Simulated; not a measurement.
SbPd:
```yaml
crystal:
  lattice:
    - [4.10915, 0.00000, 0.00000]
    - [-2.05458, 3.55863, 0.00000]
    - [0.00000, 0.00000, 5.64935]
  atoms:
    - { symbol: Sb, position: [0.33333, 0.66667, 0.25000] }
    - { symbol: Sb, position: [0.66667, 0.33333, 0.75000] }
    - { symbol: Pd, position: [0.00000, 0.00000, 0.00000] }
    - { symbol: Pd, position: [0.00000, 0.00000, 0.50000] }
```

This is the r²SCAN-relaxed structure.

Question: All from r²SCAN (plane waves, PAW), unless another level is named. Give the electronic character.

Answer: metallic (no gap).

Question: Next, the formation energy from the elements (no fitted shifts)?

Answer: -42 kJ/mol-atom.

Question: And the density of states at the Fermi level?

Answer: 0.42 states/eV per atom (mean over ±0.08 eV).

Space group P6_3/mmc (NiAs type). The first step of the workflow began from a Materials Project structure, measured or hypothetical; the Crystallography Open Database files this formula in space group No. 194, but the cells were not matched. Its standing as an ambient phase is unchecked. The cell was relaxed with r²SCAN under the symmetry of its start; its stability against distortions is not shown here. The run is not spin-polarised. The references are the lowest solids computed at this level, not always the standard phases. Scalar-relativistic: spin–orbit coupling is off unless named, which matters more the heavier the elements.

Potentials: the later of the program's two PAW sets.
